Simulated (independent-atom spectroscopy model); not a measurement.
X-ray reflectivity of LiNbO₃ / LiF / NiO / Ir / SrTiO₃

Calculated: specular X-ray reflectivity by Parratt recursion with Névot-Croce roughness and Henke factors; no beam divergence or background; θ is the grazing angle of incidence, not 2θ. Photon energy 17479.3 eV; layers from the top.

```csv
layer,density (g/cm³),thickness (nm),roughness of its top (nm)
LiNbO₃,4.64,28.8,0.95
LiF,2.56,2.51,0.41
NiO,5.83,6.15,0.19
Ir,22.03,47.7,0.78
SrTiO₃,5.12,substrate,0.84
```

(θ (°), log₁₀ R): (0.060, 0.00), (0.070, -0.01), (0.080, -0.01), (0.090, -0.01), (0.100, -0.01), (0.110, -0.01), (0.120, -0.02), (0.130, -0.03), (0.140, -0.13), (0.150, -0.12), (0.160, -0.12), (0.170, -0.25), (0.180, -0.12), (0.190, -0.12), (0.200, -0.19), (0.210, -0.21), (0.220, -0.17), (0.230, -0.20), (0.240, -0.29), (0.250, -0.35), (0.260, -0.36), (0.270, -0.47), (0.280, -0.74), (0.290, -0.92), (0.300, -0.95), (0.310, -1.06), (0.320, -1.28), (0.330, -1.46), (0.340, -1.37), (0.350, -1.40), (0.360, -1.41), (0.370, -1.62), (0.380, -1.85), (0.390, -1.73), (0.400, -1.77), (0.410, -1.90), (0.420, -1.95), (0.430, -2.30), (0.440, -2.57), (0.450, -2.32)

The reflectivity stays below one half from 0.25° on. Away from its ends the grid shows 5 minima deeper than 0.02 in log₁₀ R, and log₁₀ R is -2.3 at 0.45°. Above the critical angle this step would barely resolve the fastest fringes.
